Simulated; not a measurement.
Consider the following.

BN:
```cif
data_B2N2
_chemical_formula_sum 'B2 N2'
_space_group_name_H-M_alt 'P63/mmc'
_space_group_IT_number 194
_space_group_name_Hall '-P 6c 2c'
_cell_length_a 2.48324
_cell_length_b 2.48324
_cell_length_c 4.00409
_cell_angle_alpha 90.000
_cell_angle_beta 90.000
_cell_angle_gamma 120.000
loop_
_atom_site_label
_atom_site_type_symbol
_atom_site_symmetry_multiplicity
_atom_site_Wyckoff_symbol
_atom_site_fract_x
_atom_site_fract_y
_atom_site_fract_z
_atom_site_occupancy
B1 B 2 a 0.00000 0.00000 0.00000 1
N1 N 2 c 0.33333 0.66667 0.25000 1
```

This is the PBEsol-relaxed structure.

### Question
All from the unnamed program at the PBEsol level (PAW), unless another level is named. Give the Born charges (a third of the trace).

### Answer
B +3.55, N -3.55 e.

### Question
Next, the electronic dielectric constant ε∞ (DFPT)?

### Answer
8.04 (xx = yy), 9.24 (zz).

Space group P6_3/mmc (NiAs type). A made-up cell: these elements were put on the sites of a structure type. Its sites differ from those of the usual phase in this space group: another stacking or structure type. The PBEsol relaxation kept the symmetry of its start. At this level the phase is dynamically unstable (imaginary phonons). Its formation energy is positive at this level.

Potentials: the later of the program's two PAW sets.
